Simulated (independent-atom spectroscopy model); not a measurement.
# X-ray reflectivity of Sn / Ni / ZrN / InP / GaN

Model calculation of the specular X-ray reflectivity by Parratt recursion with Névot-Croce roughness and Henke factors; no beam divergence or background; θ is the grazing angle of incidence, not 2θ. Photon energy 8047.8 eV; layers from the top.

```csv
layer,density (g/cm³),thickness (nm),roughness of its top (nm)
Sn,6.94,42.8,0.27
Ni,8.89,32,0.89
ZrN,6.68,2.42,0.62
InP,4.81,8.98,0.55
GaN,6.15,substrate,0.11
```

| θ (°) | log₁₀ R |
| --- | --- |
| 0.06 | -0.02 |
| 0.07 | -0.02 |
| 0.08 | -0.02 |
| 0.09 | -0.03 |
| 0.1 | -0.03 |
| 0.11 | -0.03 |
| 0.12 | -0.03 |
| 0.13 | -0.04 |
| 0.14 | -0.04 |
| 0.15 | -0.05 |
| 0.16 | -0.05 |
| 0.17 | -0.05 |
| 0.18 | -0.06 |
| 0.19 | -0.06 |
| 0.2 | -0.07 |
| 0.21 | -0.07 |
| 0.22 | -0.08 |
| 0.23 | -0.08 |
| 0.24 | -0.09 |
| 0.25 | -0.10 |
| 0.26 | -0.10 |
| 0.27 | -0.11 |
| 0.28 | -0.12 |
| 0.29 | -0.14 |
| 0.3 | -0.15 |
| 0.31 | -0.17 |
| 0.32 | -0.20 |
| 0.33 | -0.24 |
| 0.34 | -0.30 |
| 0.35 | -0.39 |
| 0.36 | -0.49 |
| 0.37 | -0.58 |
| 0.38 | -0.76 |
| 0.39 | -0.94 |
| 0.4 | -0.79 |
| 0.41 | -0.92 |
| 0.42 | -1.09 |
| 0.43 | -1.23 |
| 0.44 | -1.41 |
| 0.45 | -1.16 |

The reflectivity stays below one half from 0.35° on. Away from its ends the grid shows 2 minima deeper than 0.02 in log₁₀ R, and log₁₀ R is -1.2 at 0.45°.
